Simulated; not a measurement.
An input:

Input:
```yaml
crystal:
  lattice:
    - [3.5099999276, 0.0, 0.0]
    - [-1.7549999638, 3.0397491046, 0.0]
    - [0.0, 0.0, 5.56335]
  atoms:
    - { symbol: Lu, position: [0.3333333333, 0.6666666667, 0.75] }
    - { symbol: Lu, position: [0.6666666667, 0.3333333333, 0.25] }
kpoints:
  mp_grid: { grid: [11, 11, 6] }
hamiltonian:
  xc: r2scan
  dispersion: d4
  pseudopotentials: { kind: paw }
scf:
  occupations: { method: gaussian, width: 0.1 }
relax:
  f_tol: 0.02
  max_steps: 150
  cell: {}
output: { eigenvalues: true }
```

**Question.** How many symmetry operations and irreducible k-points will the run report?

**Answer.** 24 operations, 64 of 726 k-points.

**Question.** With a cutoff of 500 eV, how many plane waves at Γ?

**Answer.** 1497.

It took very roughly 70 core-seconds on shared server cores.

Space group P6_3/mmc (hcp (Mg type)). The r²SCAN+D4 relaxation kept the symmetry of its start. The pairwise dispersion correction was not fitted to metals. Scalar-relativistic: spin–orbit coupling is off unless named, which matters more the heavier the elements.

Potentials: the later of the program's two PAW sets.

The program is a plane-wave DFT code.
